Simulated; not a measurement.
MgSnN$_{2}$ in space group Pna2_1 (No. 33; Mg on 4a, Sn on 4a, N on 4a, N on 4a), LDA (plane waves, PAW). The conduction-band minimum lies at Γ, with 1 equivalent valley. Second derivatives d²E/dk² of the lowest band at one valley (eV·Å²), along Cartesian directions:

```tsv
direction	d²E/dk²
[100]	46.17
[010]	44.36
[001]	50.81
[110]	45.27
[101]	48.50
[011]	47.60
```

Task: Find the principal effective masses, the density-of-states mass and the conductivity mass.

Result: Off-diagonal terms follow from H_xy = H[110] − (H_xx + H_yy)/2, and m*/mₑ = 7.620 eV·Å² over each eigenvalue: 0.15, 0.17, 0.17. One valley's DOS mass (m₁m₂m₃)^(1/3) = 0.16, conductivity mass 3/(Σ 1/mᵢ) = 0.16 mₑ.

Task: What effective density of states Nc follows at 300 K for parabolic valleys?

Result: Nc = 2.509e19 × 1 × (0.16)^(3/2) ≈ 1.6e18 cm⁻³.

Symmetry was held in the LDA relaxation. Scalar-relativistic: spin–orbit coupling is off unless named, which matters more the heavier the elements.

Potentials: the later of the program's two PAW sets.

Edges and masses are those of Kohn–Sham bands, whose gap is no quasiparticle gap.
